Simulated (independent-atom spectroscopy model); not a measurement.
## Ion backscattering of TlAgBr₃

Material: TlAgBr₃, density 5.8 g/cm³ (from a DFT-relaxed cell). Simulated ion backscattering from a thin film (Rutherford cross sections with L'Ecuyer screening, mean atomic weights, no energy loss or resonances); ideal resolution, and atoms about as light as the ion give no peak.

Conditions: 2 MeV ⁷Li ions, scattering angle 170°.

```tsv
energy (keV)	assignment	relative intensity	kinematic factor	cross section (b/sr)
1410	Br	56.3	0.7051	3.54
1544	Ag	33.9	0.7722	6.40
1745	Tl	100.0	0.8726	18.9
```
